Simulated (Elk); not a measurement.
# Core holes on Br in TiBr2

```
CELL_PARAMETERS angstrom
3.62900 0.00000 0.00000
-1.81450 3.14281 0.00000
0.00000 0.00000 6.49200
ATOMIC_POSITIONS crystal
Ti 0.00000 0.00000 0.00000
Br 0.33333 0.66667 0.25000
Br 0.66667 0.33333 0.75000
```

The cell is entry 1535971 of the Crystallography Open Database, unrelaxed; the entry departs somewhat from later or room-temperature determinations.

Computed with Elk 11.2.3 (with local patches); functional LDA, scalar-relativistic. Settings: a Γ-centred 8×8×4 k mesh, Fermi–Dirac smearing of 0.082 eV, R·Kmax = 7, lmax = 8, sphere radii Ti 2.37, Br 2.37 bohr, no spin polarisation. Methods: all-electron APW+lo with Dirac cores.

Elk's basis wasn't converged run by run.

Part or all of an electron is taken from a core state of atom 2 (Br) and put into the lowest empty bands, so the cell stays neutral. The hole repeats at 3.6 Å and is shared by both spins, which makes its energy higher than that of a spin-polarised hole, most of all for deep s shells.


```csv
hole,ground-state level below the Fermi level (eV),ΔE per electron (eV),level below the new Fermi level (eV),valence charge drawn into the sphere (e)
0.50 in 3p3/2,166.80,170.78,174.95,0.439
0.75 in 3p3/2,166.80,172.84,179.16,0.644
1.00 in 3p3/2,166.80,174.93,?,0.841
```

Problem. Give the missing entry: row "1.00 in 3p3/2", column "level below the new Fermi level (eV)".

Solution. 183.41.

Problem. Which two entries should agree by Slater's transition-state argument, and do they?

Solution. The level at half a hole and the energy of the whole hole: 174.95 against 174.93 eV, a difference of 0.02 eV. The whole hole costs 8.1 eV more than the depth of the ground-state level.

The d density of states in the atom's sphere (states/eV, from each run's Fermi level), which dipole absorption from the hole's shell reaches:

| E (eV) | ground state | whole hole |
| --- | --- | --- |
| -1.0 | 0.008 | 0.063 |
| -0.5 | 0.032 | 0.071 |
| 0.0 | 0.031 | 0.058 |
| 0.5 | 0.022 | 0.088 |
| 1.0 | 0.038 | 0.139 |
| 1.5 | 0.057 | 0.062 |
| 2.0 | 0.015 | 0.064 |
| 2.5 | 0.001 | 0.129 |
| 3.0 | 0.004 | 0.150 |
| 3.5 | 0.030 | 0.171 |
| 4.0 | 0.090 | 0.115 |
| 4.5 | 0.118 | 0.229 |
| 5.0 | 0.104 | 0.276 |
| 5.5 | 0.069 | 0.325 |
| 6.0 | 0.147 | 0.272 |
| 6.5 | 0.187 | 0.343 |
| 7.0 | 0.222 | 0.313 |
| 7.5 | 0.234 | 0.236 |
| 8.0 | 0.286 | 0.192 |
| 8.5 | 0.232 | 0.273 |
| 9.0 | 0.148 | 0.297 |
| 9.5 | 0.141 | 0.298 |

Timing: 4 timed runs behind this (inputs of 3 atoms) took 24 to 52 s of wall time each, on one thread of Intel Xeon 6975P-C (Granite Rapids). Launch command: `OMP_NUM_THREADS=1 elk`. The hosts were shared with other jobs.
